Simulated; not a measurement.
HgS (zinc blende)

```
HgS
1.0
    0.00000     2.93793     2.93793
    2.93793     0.00000     2.93793
    2.93793     2.93793     0.00000
Hg S
1 1
Direct
  0.00000   0.00000   0.00000
  0.75000   0.75000   0.75000
```

Scan: atom 1 (Hg, nearest neighbour S at 2.544 Å; its periodic images, 4.2 Å or more away, move with it) is displaced along Cartesian [111], direction (0.577, 0.577, 0.577) in Cartesian axes, by s. The other atoms stay.

Level of theory: PBEsol (plane waves to 420 eV, PAW, scalar-relativistic). k mesh 8×8×8 (Γ-centred), Fermi-Dirac smearing 0.05 eV. With partly filled bands, energies and forces of such displacements shift with the k mesh and the smearing. F∥ is the force on the atom along that direction. At this level the bands of HgS touch or barely overlap. HgS was relaxed with its symmetry unable to fall. Spin-orbit coupling is left out, though Hg is heavy.

| s (Å) | F∥ (eV/Å) |
|---|---|
| -0.510 | 7.332 |
| -0.408 | 4.329 |
| -0.306 | 2.380 |
| -0.204 | 1.152 |
| -0.102 | 0.415 |
| 0.000 | 0.000 |
| 0.102 | -0.225 |
| 0.204 | -0.352 |
| 0.306 | -0.427 |
| 0.408 | -0.465 |
| 0.510 | -0.466 |

Problem. What is the force constant k = d²E/ds² of this move at s = 0?

Solution. 2.95 eV/Å². The forces along the line at the two nearest points give (0.415 − (-0.225)) / (2·0.102) = 3.14 eV/Å²; the next pair corrects for the finite step.

Problem. With two atoms in the cell this is the zone-centre optical mode. What wavenumber follows?

Solution. 170 cm⁻¹. Reduced mass μ = 27.64 u; ν̃ = 521.5·√(k/μ) with k = 2.95 eV/Å².

(For displaced atoms, the force is minus the slope of the energy, and its curvature is a force constant, which sets phonon frequencies.)
